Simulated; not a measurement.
## How far is this Zn₂S from the hull?

Method: DFT PBE, scalar-relativistic, plane waves, PAW. All cells share a 420 eV cutoff and Γ-centred k meshes spaced about 0.3 Å⁻¹ or finer (0.25 for metals, 2π included). No spin polarisation.

The zero of energy is the elements' standard structures at the same level; no fitted shifts are applied.

These are static total energies at zero pressure. The reference form of S is held partly by dispersion forces, which this level lacks.

The competitors are the elements and 3 reference phases of this chemical system (from databases or known types: ZnS, ZnS2, ZnS3), relaxed at the same level; other known phases may be missing.

The candidate was reached from: a relaxed cell, shaken at random and relaxed again.

```xyz
9
Lattice="2.6599 -2.6303 0.0000 2.6599 2.6303 0.0000 -1.5277 0.0000 12.7553" Properties=species:S:1:pos:R:3 pbc="T T T"
Zn   -0.1973    1.0621   11.3533
Zn    3.9894    1.0621    1.4019
Zn    3.2968   -0.5476    6.6363
Zn    0.4954   -0.5476    6.1189
Zn    1.4439    1.1586    4.2701
Zn    2.3483    1.1586    8.4851
S     2.6599    2.3776    0.0000
S     2.6655   -0.2562    2.8144
S     1.1266   -0.2562    9.9408
```

The lowest competing mixture at this composition:

```csv
phase,space group,source,share of atoms,ΔE_f (eV/atom)
Zn,-,element,0.3333,-0.0039
ZnS,F-43m (No. 216),COD,0.6667,-0.822
```

The lowest database cell of Zn (-0.0039) lies slightly below the reference, hence the non-zero entry.

Problem. What are the hull's energy here, the candidate's formation energy and its margin?

Solution. The hull lies at -0.549 eV/atom, the weighted sum of the last column. The candidate has -0.413 eV/atom, which is 136 meV/atom above it. The candidate matches no cell in the subsets of the Crystallography Open Database and the Materials Project at hand. It is metastable at best. Phonons aren't part of this comparison.
